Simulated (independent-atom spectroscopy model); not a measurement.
Simulated microprobe data: single-scattering Monte Carlo (8000 tracks, Dirac elastic cross sections, Joy-Luo stopping), k-ratios against notional pure-element standards, absorption on the way out, no fluorescence or Coster-Kronig feeding. H to Be give no line.

Task: At 15 keV and take-off angle 40° a compound of density 5.289 g/cm³ gives the k-ratios Sm Lα 0.358, Br Lα 0.433. It holds only these elements. What is its simplest formula?

Result: The composition follows by iterating the matrix correction: SmBr₃, with mass fractions Sm 38.5 %, Br 61.5 %. The matrix corrections, mass fraction over k-ratio, are Sm 1.08, Br 1.42; the escaping fractions of the generated X-rays are Sm 0.95, Br 0.52.

Run: 0.70 s of CPU time on 1 thread of Intel(R) Xeon(R) Processor @ 2.60GHz (shared host), peak memory 0.87 GiB. The time includes the standards where they had not yet been cached.
